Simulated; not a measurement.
Question: TaRu (L1₀ or tetragonal B2, space group No. 123) is relaxed with DFT-r²SCAN with PAW potentials. What lattice parameters of the conventional cell result?

Answer: a = 3.046 Å, c = 3.391 Å.

Space group P4/mmm (L1₀ or tetragonal B2). The first step of the workflow began from a Materials Project structure, measured or hypothetical; the Crystallography Open Database files this formula in space group No. 123, but the cells were not matched. Whether it is the stable phase at ambient conditions was not checked. The r²SCAN relaxation kept the symmetry of its start; its stability against distortions is not shown here. The run is not spin-polarised. Axis ratios of metals converge slowly with the k-mesh, so a and c are less sure than the volume. Spin–orbit coupling is left out wherever it is not named.

Potentials: the later of the program's two PAW sets.
